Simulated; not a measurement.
Input and command of a plane-wave DFT calculation:

```yaml
crystal:
  lattice:
    - [0.0, 2.855, 2.855]
    - [2.855, 0.0, 2.855]
    - [2.855, 2.855, 0.0]
  atoms:
    - { symbol: In, position: [0.0247673128, 0.0, 0.0] }
    - { symbol: P, position: [0.5, 0.5, 0.5] }
basis:
  ecutwfc: 420
kpoints:
  mp_grid: { grid: [6, 6, 6] }
hamiltonian:
  xc: pbesol
scf:
  occupations: { method: gaussian, width: 0.15 }
output:
  forces: true
  stress: true
  eigenvalues: true
```

```bash
dft run input.yaml --threads 1 --pin off --max-ram 2560MiB --backend cpu --events-out ev --progress --plain --runs-dir out
```

Processor: AMD EPYC (Zen 3), 1 thread, on a host shared with other jobs.

Problem. How long does it run, and how much memory does it take?

Solution. About 6 s on 1 thread of AMD EPYC (Zen 3), on a shared host, peak memory 0.35 GiB. It solves 13 bands at 46 k points (the mesh reduced by the symmetry that the task leaves, which can be less than the crystal's) with about 941 plane waves, in 7 SCF iterations.
